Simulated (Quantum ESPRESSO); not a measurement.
**Quadrupole interaction in K$_{2}$GeF$_{6}$**

```xyz
18
Lattice="5.6851 0.0000 0.0000 -2.8425 4.9234 0.0000 0.0000 0.0000 9.2268" Properties=species:S:1:pos:R:3 pbc="T T T"
K      0.0000     0.0000     0.8977
K      0.0000     0.0000     5.5111
K      2.8425     1.6411     3.4453
K      0.0000     3.2823     8.0587
Ge     2.8425     1.6411     6.9881
Ge     0.0000     3.2823     2.3747
F      1.5721     2.3746     5.9225
F     -1.2704     2.5488     1.3091
F      2.8425     0.1742     5.9225
F      1.2704     2.5488     1.3091
F      4.1129     2.3746     5.9225
F      0.0000     4.7492     1.3091
F     -1.3057     4.0361     3.3719
F      1.5368     0.8873     7.9853
F      0.0000     1.7746     3.3719
F      4.1482     0.8873     7.9853
F      1.3057     4.0361     3.3719
F      2.8425     3.1488     7.9853
```
Geometry: a computed entry of the Materials Project; it was not checked against measured cells. It is K2GeF6 in P6₃mc; whether this form has been observed was not checked. Stability against distortions was not tested. Forces on the atoms reach 0.32 eV/Å at this level.

Computed: field gradients by PBE PAW (JTH datasets; density from pw.x of a modified build of Quantum ESPRESSO, gradients reconstructed from it by a script), 22.5 Ha, k-mesh 5×5×3 through Γ.

```
site                               site symmetry  Vzz (10²¹ V/m²)   η_Q  ∣C_Q∣ (MHz)
---------------------------------  -------------  ---------------  ----  -----------
K1 (atoms 1, 2)                               3m             0.50  0.00   0.71 (³⁹K)
K2 (atoms 3, 4)                               3m            -0.27  0.00   0.38 (³⁹K)
Ge (atoms 5, 6)                               3m             0.50  0.00  2.35 (⁷³Ge)
F1 (atoms 7, 8, 9, 10, 11, 12)                 m            12.46  0.01            –
F2 (atoms 13, 14, 15, 16, 17, 18)              m            13.78  0.11            –
```

Quadrupole moments taken as inputs (sizes, barn, from the tables of PySCF and pymatgen): ³⁹K 0.0585, ⁷³Ge 0.196.

Principal values are ordered |Vxx| ≤ |Vyy| ≤ |Vzz|, η = (Vxx − Vyy)/Vzz, and C_Q = eQVzz/h is given by its size. Cores are frozen. Against all-electron runs on small test molecules, this scheme's |Vzz| missed by +10 % on K, −6 to +4 % (−29 % in KF) on F. Ge had no test against all-electron runs.
